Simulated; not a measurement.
B₂O₃:
```cif
data_B6O9
_chemical_formula_sum 'B6 O9'
_space_group_name_H-M_alt 'P3121'
_space_group_IT_number 152
_space_group_name_Hall 'P 31 2"'
_cell_length_a 4.28947
_cell_length_b 4.28947
_cell_length_c 8.05249
_cell_angle_alpha 90.000
_cell_angle_beta 90.000
_cell_angle_gamma 120.000
loop_
_atom_site_label
_atom_site_type_symbol
_atom_site_symmetry_multiplicity
_atom_site_Wyckoff_symbol
_atom_site_fract_x
_atom_site_fract_y
_atom_site_fract_z
_atom_site_occupancy
B1 B 6 c 0.39544 0.15282 0.10682 1
O1 O 6 c 0.16297 0.56128 0.45838 1
O2 O 3 a 0.14741 0.14741 0.00000 1
```

This is the LDA-relaxed structure.

Problem. All from the unnamed program at the LDA level (PAW), unless another level is named. Estimate the bulk modulus (Birch–Murnaghan fit).

Solution. 49.5 GPa.

Problem. Next, the vibrational entropy at 300 K?

Solution. 10.9 J/(K·mol of atoms).

Space group P3_121. The first step of the workflow began from a Materials Project structure, measured or hypothetical; the Crystallography Open Database files this formula in space group No. 152, but the cells were not matched. Its standing as an ambient phase is unchecked. Symmetry was held in the LDA relaxation; phonons on a q-mesh show no instability.

Potentials: the later of the program's two PAW sets.
